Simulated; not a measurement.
Structure from Materials Project entry mp-11488 (possibly hypothetical), not relaxed further. The listed cell was then made from it by scaling, straining or moving an atom.

An input for LaTl: DFT, PBEsol, all-electron LAPW, scalar-relativistic.

```yaml
crystal:
  lattice:
    - [4.0246521161, 0.0, 0.0]
    - [0.0, 4.0246521161, 0.0]
    - [0.0, 0.0, 4.0246521161]
  atoms:
    - { symbol: La, position: [0.0, 0.0, 0.0] }
    - { symbol: Tl, position: [0.5, 0.5, 0.5] }
kpoints:
  mp_grid: { grid: [9, 9, 9] }
scf:
  occupations: { method: fermi_dirac, width: 0.08 }
hamiltonian:
  xc: pbesol
  pseudopotentials: { kind: all_electron, lapw: { basis_error: 0.001 } }
output:
  forces: true
  stress: true
  eigenvalues: true
```

The results part of the log:

```
SCF 1 converged in 10 iterations: F = -781648.075489 eV  dr2 = 2.05e-8
SCF converged after 10 iterations
Free energy (F): -781648.075489 eV
Harris-Foulkes:  -781648.075489 eV  (|F-HF|=1.75e-9)
Internal energy: -781648.040301 eV  (E = F + TS)
E sigma→0 (E₀):  -781648.057895 eV
Entropy (-TS):   -0.035188 eV (-17.594 meV/atom)
Fermi energy:    14.773999 eV
--- Per-component energies (eV) ---
  E_band       = -4225.287490
  E_kinetic    = 879022.685607
  E_xc         = -15667.465494
  E_electrostatic = -1645003.260414  (all electrons and nuclei)
  E_smearing   = -0.035188  (= −TS)
  E_closure    = 0.000000  (closes the sum)
  E_atoms      = -781639.254957  (free atoms, spherical and without spin; not in F)
  Σ components = -781648.075489   (vs F -781648.075489, Δ=0.00e0)
  Basis errors (estimates in eV, not in F): energy 2.4e-4 per atom: plane waves 2.2e-4 (1.2e-4 summed), levels above the bands 2.2e-11, relativity 7.9e-9, radial functions 1.7e-5, core shells 1.1e-9; eigenvalues (radial functions only) 1.2e-6; not estimated: angular momenta, meshes, grids; target (lapw.basis_error) 1.0e-3; muffin-tin radii La 1.687 Å, Tl 1.798 Å
--- Forces (eV/Å), atoms counted from 1 ---
  atom   1  La     0.00000000     0.00000000     0.00000000
  atom   2  Tl     0.00000000    -0.00000000     0.00000000
  max |Σ_I F_I| component: 5.03e-32 eV/Å
--- Stress (GPa, compression-positive) ---
       -3.555449      -0.000000       0.000000
       -0.000000      -3.555449      -0.000000
        0.000000      -0.000000      -3.555449
  P = ⅓ Tr σ = -3.5554 GPa (-35.554 kbar)
--- Band table (eV; the first three rows and the last of 35) ---
  k-point 0: bands = ["-244.8742", "-178.5585", "-178.5585", "-178.5585", "-111.7411", "-95.0820", "-95.0766", "-95.0766", "-95.0766", "-95.0723", "-95.0723", "-95.0723", "-82.7007", "-82.7007", "-82.6978", "-82.6978", "-82.6978", "-56.9070", "-56.9070", "-56.9070", "-18.3488", "-1.8319", "-1.8319", "-1.8319", "3.4706", "3.4706", "3.5845", "3.5845", "3.5845", "6.9720", "14.5052", "14.5052", "16.0005", "16.0005", "16.0005", "16.2391", "16.2391", "16.2391", "16.3996"]
  k-point 1: bands = ["-244.8742", "-178.5585", "-178.5585", "-178.5585", "-111.7411", "-95.0820", "-95.0766", "-95.0766", "-95.0766", "-95.0723", "-95.0723", "-95.0723", "-82.7007", "-82.7007", "-82.6978", "-82.6978", "-82.6978", "-56.9070", "-56.9070", "-56.9070", "-18.3454", "-1.8913", "-1.8290", "-1.8290", "3.4732", "3.4924", "3.5851", "3.5851", "3.5857", "7.1182", "14.4545", "14.5306", "15.8553", "15.9658", "15.9658", "16.2256", "16.2462", "16.2462", "16.3984"]
  k-point 2: bands = ["-244.8742", "-178.5585", "-178.5585", "-178.5585", "-111.7411", "-95.0820", "-95.0766", "-95.0766", "-95.0766", "-95.0723", "-95.0723", "-95.0723", "-82.7007", "-82.7007", "-82.6978", "-82.6978", "-82.6978", "-56.9071", "-56.9070", "-56.9070", "-18.3366", "-2.0371", "-1.8217", "-1.8217", "3.4798", "3.5475", "3.5866", "3.5866", "3.5887", "7.5251", "13.8253", "14.5987", "15.8188", "15.8188", "15.8393", "16.1878", "16.2666", "16.2666", "16.3955"]
  k-point 34: bands = ["-244.8742", "-178.5585", "-178.5585", "-178.5585", "-111.7411", "-95.0820", "-95.0766", "-95.0766", "-95.0766", "-95.0723", "-95.0723", "-95.0723", "-82.7007", "-82.7007", "-82.6978", "-82.6978", "-82.6978", "-56.9072", "-56.9072", "-56.9072", "-18.2667", "-2.1630", "-2.1630", "-2.1615", "3.5692", "3.5831", "3.5831", "3.7346", "3.7346", "9.7758", "12.5993", "12.5993", "12.9450", "16.2420", "16.2420", "16.2435", "16.4406", "16.4484", "16.4484"]
```

Timing: the run behind this (2 atoms in its input) needed 10 s on one thread (processor not recorded). The program was a development build.
